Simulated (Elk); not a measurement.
Doping C through the nuclear charge of C

In a virtual crystal each site holds one averaged atom with a fractional nuclear charge, a model of a random alloy or of doping without local disorder.

The cell is held:

```
cell (Å)
  0.0000 2.1113 2.1113
  2.1113 0.0000 2.1113
  2.1113 2.1113 0.0000
atom  nuclear charge  fractional position
  1  6.00  0.0000 0.0000 0.0000
  2  6.00  0.2500 0.2500 0.2500
```

The cell is a prototype at a set volume, not relaxed; it needn't be the stable phase.

Computed with Elk 11.2.3 (with local patches); functional PBE, scalar-relativistic. Settings: a Γ-centred 12×12×12 k mesh, Fermi–Dirac smearing of 0.054 eV, R·Kmax = 7.5, lmax = 8, sphere radii C 1.64 bohr, no spin polarisation. Methods: all-electron APW+lo with Dirac cores.

The Elk basis is close to the shipped one, so empty levels can be off by a tenth of an eV or more.

Atom 2 changes charge, and the electrons follow. A fractional atom takes the basis of the next heavier element. The C 1s level counts as depth below the Fermi level (valence top where gapped). N(EF) comes from the interpolated density of states, gaps from the mesh and a band path.

```csv
charges,gap (eV),"N(EF), interpolated DOS (states/eV/atom)","sphere electrons − Z, atom 2",interstitial electrons,C 1s (eV)
5.00 (B),0.00,0.52,-1.573,2.930,265.18
5.75 (B–C),0.00,0.19,-1.517,2.948,266.09
5.90 (B–C),0.00,0.12,-1.486,?,266.47
6.00 (C),?,0,-1.462,2.924,267.14
```

Q: Fill in "interstitial electrons" for the row "5.90 (B–C)".

A: 2.935.

Q: Give the missing entry: row "6.00 (C)", column "gap (eV)".

A: 3.07.

Timing: 4 timed runs behind this (inputs of 2 atoms) needed 26 to 52 s of wall time each, on one thread of AMD EPYC 7R43 (Zen 3). Launch command: `OMP_NUM_THREADS=1 elk`. The hosts were shared with other jobs, which can slow a run.
